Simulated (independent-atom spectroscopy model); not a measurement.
Ion backscattering of Ca₂BClO₃

Material: Ca₂BClO₃, density 2.698 g/cm³ (from a DFT-relaxed cell). Calculated for a thin film: kinematic factor at the mean atomic weight, Rutherford cross section in the laboratory frame with L'Ecuyer screening, area = atoms × cross section. Energy loss, isotope splitting and nuclear resonances are left out, resolution is ideal, and atoms about as light as the ion give no peak.

Input settings:

```yaml
task: "rbs"
elements: ["Ca", "B", "Cl", "O"]
counts: [2, 1, 1, 3]
density: 2.698   # g/cm^3
ion: "He"
ion_energy: 2.0   # MeV
scattering_angle: 120   # deg
```

Conditions: 2 MeV ⁴He ions, scattering angle 120°.

```tsv
energy (keV)	assignment	relative intensity	kinematic factor	cross section (b/sr)
619	B	2.7	0.3093	0.0486
927	O	22.6	0.4635	0.137
1423	Cl	36.0	0.7115	0.655
1481	Ca	100.0	0.7403	0.909
```
